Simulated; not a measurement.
**Question.** Na (dhcp (α-La type), P6_3/mmc) is relaxed with r²SCAN in a plane-wave PAW code. What lattice parameters of the conventional cell result?

**Answer.** a = 3.772 Å, c = 12.245 Å.

The workflow started from a Materials Project entry (that database holds measured and hypothetical structures alike); the Crystallography Open Database files this formula in space group No. 194, but the cells were not matched. It is not the phase usual at ambient conditions (space group No. 229). The cell was relaxed with r²SCAN under the symmetry of its start; whether a distortion lowers the energy is not shown. Axis ratios of metals converge slowly with the k-mesh, so a and c are less sure than the volume.

Potentials: the later of the program's two PAW sets.
